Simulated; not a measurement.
AlIr:
```xyz
2
Lattice="0.0000 2.5040 2.5040 2.5040 0.0000 2.5040 2.5040 2.5040 0.0000" Properties=species:S:1:pos:R:3 pbc="T T T"
Ir     0.0000     0.0000     0.0000
Al     2.5040     2.5040     2.5040
```

Relaxed with r²SCAN. Special points in fractions of this cell's reciprocal vectors: Γ (0.000, 0.000, 0.000); X (0.500, 0.000, 0.500); U (0.625, 0.250, 0.625); K (0.375, 0.375, 0.750); L (0.500, 0.500, 0.500); W (0.500, 0.250, 0.750).

### Question
List the band energies nearest the Fermi level at these points for plane-wave PAW r²SCAN with spin–orbit coupling.

### Answer
In eV from the Fermi level; about four levels below and three above (degenerate sets whole), none deeper than 8.9 eV; points with the same levels are listed once.

```json
[
 {"k": "Γ", "below": "-2.19 -2.19 -2.19 -2.19", "above": "6.15 6.15 6.84 6.84 6.84 6.84"},
 {"k": "X", "below": "-0.86 -0.86 -0.13 -0.13", "above": "0.49 0.49 1.77 1.77"},
 {"k": "U", "below": "-1.05 -1.05 -0.70 -0.70", "above": "0.92 0.92 1.93 1.93"},
 {"k": "L", "below": "-1.17 -1.17 -0.79 -0.79", "above": "0.38 0.38 7.13 7.13"},
 {"k": "W", "below": "-0.53 -0.53 -0.41 -0.41", "above": "1.13 1.13 1.39 1.39"}
]
```

Space group Fm-3m (rock salt). The start of the workflow was typed in or built on a structure type; neither database checked (COD, Materials Project) lists it. Whether it is the stable phase at ambient conditions was not checked. The cell was relaxed with r²SCAN under the symmetry of its start. At this level the phase is mechanically unstable. No spin polarisation was allowed. The Fermi level of a semimetal is unsure by some 0.05 eV on such meshes.

Potentials: the later of the program's two PAW sets.
